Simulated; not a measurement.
BeCo:
```
BeCo
1.0
    2.56587     0.00000     0.00000
    0.00000     2.56587     0.00000
    0.00000     0.00000     2.56587
Be Co
1 1
Direct
  0.50000   0.50000   0.50000
  0.00000   0.00000   0.00000
```
The run is spin-polarised; directions of the spins, atom by atom: 0 ↑.

Relaxed with PBEsol. Special points in fractions of this cell's reciprocal vectors: Γ (0.000, 0.000, 0.000); X (0.000, 0.500, 0.000); M (0.500, 0.500, 0.000); R (0.500, 0.500, 0.500).

### Question
List the band energies nearest the Fermi level at these points for the unnamed program at the PBEsol level (PAW).

### Answer
In eV from the Fermi level; about four levels below and three above (degenerate sets whole), none deeper than 8.9 eV; points with the same levels are listed once.

```
k                            below                     above
---  -----------------------------  ------------------------
Γ ↑  -2.99 -2.99 -0.25 -0.25 -0.25            7.86 7.86 7.86
X ↑        -2.48 -1.51 -1.51 -0.14          1.31 12.81 12.81
M ↑        -1.39 -1.39 -1.03 -1.03            0.48 6.58 7.41
R ↑              -4.19 -4.19 -4.19  0.53 0.53 6.80 6.80 6.80
Γ ↓                    -2.70 -2.70            0.23 0.23 0.23
X ↓        -4.23 -2.16 -1.10 -1.10     0.34 1.65 12.84 12.84
M ↓        -1.40 -1.40 -0.59 -0.59            0.88 6.77 7.63
R ↓              -3.95 -3.95 -3.95  0.93 0.93 6.86 6.86 6.86
```

Space group Pm-3m (CsCl type). The cell is a constructed one: a structure type filled with these elements; the Crystallography Open Database files this formula in space group No. 221, but the cells were not matched. Whether it is the stable phase at ambient conditions was not checked. The cell was relaxed with PBEsol under the symmetry of its start; its stability against distortions is not shown here. Magnetic state: ferromagnetic, the only order run, not a proven ground state. The cell computed holds one magnetic atom, so no antiferromagnetic order was within reach.

Potentials: the earlier of the program's two PAW sets. The files were generated under PBE; for other functionals the program regenerates the frozen cores, and for LDA and PBEsol the local potential too.
